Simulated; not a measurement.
## Calculated with an electronic-structure code: YbSi$_{2}$Au$_{2}$, relaxation

The input file (plane waves):

```yaml
crystal:
  lattice:
    - [-0.1343, 4.424204, -0.003214]
    - [4.264805, -0.1343, 0.00542]
    - [2.058753, 2.148806, -5.150278]
  atoms:
    - { symbol: Yb, position: [0.027954, 0.986212, 0.967573] }
    - { symbol: Au, position: [0.675174, 0.180888, 0.534156] }
    - { symbol: Au, position: [0.166898, 0.699932, 0.537308] }
    - { symbol: Si, position: [0.380279, 0.368367, 0.326278] }
    - { symbol: Si, position: [0.581074, 0.680747, 0.694947] }
kpoints:
  mp_grid: { grid: [5, 5, 4], shift: [0.5, 0.0, 0.0] }
magnetization:
  spin_polarized: true
scf:
  occupations: { method: fermi_dirac }
  lower_state_search: "off"
hamiltonian:
  pseudopotentials: { kind: paw }
  xc: pbe
  hubbard:
    projectors: all-electron-ortho-atomic
    sites: [{ species: Yb, l: f, u_eff: 7.31 }]
basis:
  ecutwfc: 420
  fft_grid_basis: typed
relax:
  max_steps: 80
  cell: { p_target: 0.0 }
  f_tol: 0.03
output:
  forces: true
  stress: true
  eigenvalues: true
  populations: true
  elf: true
  write_potential: true
  volumetric_format: npy
  dos:
    e_range: [-12, 8]
    de: 0.05
    projected: { site_lists: { Au: [Au], Si: [Si], Yb: [Yb] } }
  bader: false
checkpoint:
  read: saved_state
```

Run with:

```bash
dft run input.yaml --threads 2 --pin off --max-ram 4096MiB --backend cpu --events-out ev --progress --plain --runs-dir out
```

Origin of the cell: a cell with some sites substituted, so it need not be a known compound.

The smearing width isn't typed, so it takes its default of 0.1 eV.

The saved state is a converged single point of the same cell.

Steps («new basis» is an SCF on plane waves selected anew at the same cell):

```csv
step,ΔF (meV/atom),max force component (eV/Å),P (GPa),volume (Å³),SCF iterations,step was
1,0.0,8.260,27.70,97.11,10,accepted
2,-678.4,2.034,3.16,102.84,10,accepted
3,-844.7,1.173,0.59,98.36,11,accepted
4,-915.2,0.242,0.55,95.70,10,accepted
5,-918.1,0.168,0.24,95.76,8,accepted
6,-919.7,0.012,-0.08,96.06,7,accepted
7,-919.7,0.004,0.00,95.98,7,accepted
8,-919.7,0.004,-0.01,95.98,8,new basis
```

Step 1, with forces in eV/Å:

```xyz
5
Lattice="-0.134 4.424 -0.003 4.265 -0.134 0.005 2.059 2.149 -5.150" Properties=species:S:1:pos:R:3:forces:R:3 pbc="T T T" step=1
Yb    6.194    2.070   -4.978    0.337   -0.507   -1.677
Au    1.780    4.111   -2.752    7.426    5.576    2.428
Au    4.069    1.799   -2.764    1.621   -2.032    0.285
Si    2.192    2.334   -1.680   -1.124   -3.961    5.058
Si    4.256    3.973   -3.577   -8.260    0.923   -6.094
```

Step 2, with forces in eV/Å:

```xyz
5
Lattice="-0.153 4.518 0.005 4.419 -0.151 0.013 2.117 2.178 -5.148" Properties=species:S:1:pos:R:3:forces:R:3 pbc="T T T" step=2
Yb    6.424    2.057   -5.068    0.180   -0.164   -0.564
Au    1.918    4.317   -2.664    0.668    1.468    0.389
Au    4.217    1.782   -2.724    1.134   -0.363    0.229
Si    2.244    2.302   -1.516   -0.882   -1.199    1.979
Si    4.279    4.041   -3.734   -1.100    0.259   -2.034
```

Step 3, with forces in eV/Å:

```xyz
5
Lattice="-0.121 4.467 0.029 4.394 -0.119 0.024 2.107 2.140 -4.988" Properties=species:S:1:pos:R:3:forces:R:3 pbc="T T T" step=3
Yb    6.424    2.026   -4.953    0.164   -0.257   -0.315
Au    1.908    4.303   -2.531    0.419    0.618    0.168
Au    4.257    1.792   -2.580    0.563    0.020    0.147
Si    2.212    2.227   -1.297   -0.580   -0.777    1.173
Si    4.239    4.036   -3.781   -0.566    0.396   -1.173
```

Step 4, with forces in eV/Å:

```xyz
5
Lattice="0.010 4.361 -0.003 4.363 0.010 -0.009 2.197 2.189 -5.036" Properties=species:S:1:pos:R:3:forces:R:3 pbc="T T T" step=4
Yb    6.515    2.100   -5.093    0.029   -0.068   -0.068
Au    2.125    4.240   -2.588    0.216    0.187    0.011
Au    4.305    2.043   -2.586    0.115    0.016    0.035
Si    2.162    2.109   -1.236   -0.130   -0.239    0.242
Si    4.358    4.222   -3.938   -0.230    0.105   -0.221
```

Step 5, with forces in eV/Å:

```xyz
5
Lattice="0.013 4.306 0.004 4.386 0.015 -0.004 2.204 2.156 -5.070" Properties=species:S:1:pos:R:3:forces:R:3 pbc="T T T" step=5
Yb    6.546    2.062   -5.128    0.014   -0.032   -0.034
Au    2.145    4.186   -2.632    0.155    0.096    0.045
Au    4.335    2.034   -2.562    0.035    0.012   -0.033
Si    2.159    2.059   -1.227   -0.037   -0.117    0.068
Si    4.374    4.188   -3.971   -0.168    0.042   -0.046
```

Step 8, with forces in eV/Å:

```xyz
5
Lattice="0.010 4.334 -0.002 4.379 0.011 0.001 2.194 2.175 -5.057" Properties=species:S:1:pos:R:3:forces:R:3 pbc="T T T" step=8
Yb    6.526    2.066   -5.117    0.000    0.000    0.000
Au    2.150    4.216   -2.606    0.003    0.004    0.002
Au    4.338    2.064   -2.573   -0.002   -0.004   -0.002
Si    2.150    2.051   -1.221    0.001   -0.002    0.001
Si    4.338    4.229   -3.959   -0.002    0.002   -0.001
```

```
Free energy lowered by  : 919.7 meV/atom
Volume change           : -1.16 %
Final pressure          : -0.01 GPa
Relaxation steps listed : 8
```

Caveats: no spin-orbit coupling, though heavy elements are present; spin is on but no moment was typed; the given cell is far from equilibrium, with atoms too close or a volume far off; the k mesh is coarse if the cell is a metal.

Time: 2.4 min on 2 threads of Arm Neoverse V2, on a shared host, peak memory 0.68 GiB, from a saved density.
